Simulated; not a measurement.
Here is the system:

MnCO₃:
```cif
data_C2Mn2O6
_chemical_formula_sum 'Mn2 C2 O6'
_space_group_name_H-M_alt 'P 1'
_space_group_IT_number 1
_cell_length_a 5.86897
_cell_length_b 5.86897
_cell_length_c 5.86897
_cell_angle_alpha 47.915
_cell_angle_beta 47.915
_cell_angle_gamma 47.915
loop_
_space_group_symop_operation_xyz
  'x, y, z'
loop_
_atom_site_label
_atom_site_type_symbol
_atom_site_fract_x
_atom_site_fract_y
_atom_site_fract_z
_atom_site_occupancy
Mn1 Mn 0.50000 0.50000 0.50000 1
Mn2 Mn 0.00000 0.00000 0.00000 1
C1 C 0.25000 0.25000 0.25000 1
C2 C 0.75000 0.75000 0.75000 1
O1 O 0.25000 0.51991 0.98009 1
O2 O 0.51991 0.98009 0.25000 1
O3 O 0.98009 0.25000 0.51991 1
O4 O 0.75000 0.48009 0.01991 1
O5 O 0.48009 0.01991 0.75000 1
O6 O 0.01991 0.75000 0.48009 1
```
The run is spin-polarised.

This is the r²SCAN-relaxed structure.

Question: All from r²SCAN (plane waves, PAW), unless another level is named. Predict the magnetic order.

Answer: antiferromagnetic.

Question: Give the Bader charges.

Answer: Mn +1.60, C +2.37, O -1.32 e.

Space group R-3c. The workflow started from an entry of the Crystallography Open Database (COD). Its standing as an ambient phase is unchecked. Symmetry was held in the r²SCAN relaxation, as lowered by the spin order; whether a distortion lowers the energy is not shown. The final state is antiferromagnetic, chosen from 5 collinear starts compared on coarse meshes (ties went to the first, and starts can fall back to one state), not a proven ground state. Other orbital occupations within this spin state were not tried. No Hubbard U is applied.

Potentials: the later of the program's two PAW sets.
